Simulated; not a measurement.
C:
```xyz
6
Lattice="1.2515 0.7226 6.2125 -1.2515 0.7226 6.2125 0.0000 -1.4452 6.2125" Properties=species:S:1:pos:R:3 pbc="T T T"
C      0.0000     0.0000    13.7110
C      0.0000     0.0000    15.2706
C      0.0000     0.0000     3.3669
C      0.0000     0.0000     4.9265
C      0.0000     0.0000    17.8694
C      0.0000     0.0000     0.7680
```

Relaxed with PBEsol. Special points in fractions of this cell's reciprocal vectors: Γ (0.000, 0.000, 0.000); T (0.500, 0.500, 0.500); H2 (0.824, 0.176, 0.500); H0 (0.500, -0.176, 0.176); L (0.500, 0.000, 0.000); S0 (0.338, -0.338, 0.000); S2 (0.662, 0.000, 0.338); F (0.500, 0.000, 0.500).

**Question.** List the band energies nearest the valence-band maximum at these points for DFT-PBEsol with PAW potentials.

**Answer.** In eV from the valence-band maximum; about four levels below and three above (degenerate sets whole), none deeper than 8.9 eV; points with the same levels are listed once.

| k | below | above |
|---|---|---|
| Γ | -2.46 -2.46 -0.33 0.00 0.00 | 5.15 5.15 5.40 |
| T | -1.12 -1.12 -1.00 -1.00 | 6.19 6.19 6.62 6.62 |
| H2 | -7.94 -6.86 -5.32 -4.57 | 4.67 7.36 9.02 |
| L | -5.90 -5.82 -4.43 -3.07 | 5.07 5.11 5.61 |
| S0 | -8.06 -6.57 -5.55 -4.56 | 4.64 7.50 8.21 |
| F | -6.03 -4.23 -4.19 -4.01 | 4.43 6.12 6.89 |

Space group R-3m. The start of the workflow was typed in or built on a structure type; the Crystallography Open Database files this formula in space group No. 166, but the cells were not matched. It is not the phase usual at ambient conditions (space group No. 194, 227). The PBEsol relaxation kept the symmetry of its start; its stability against distortions is not shown here.

Potentials: the earlier of the program's two PAW sets. The files were generated under PBE; for other functionals the program regenerates the frozen cores, and for LDA and PBEsol the local potential too.
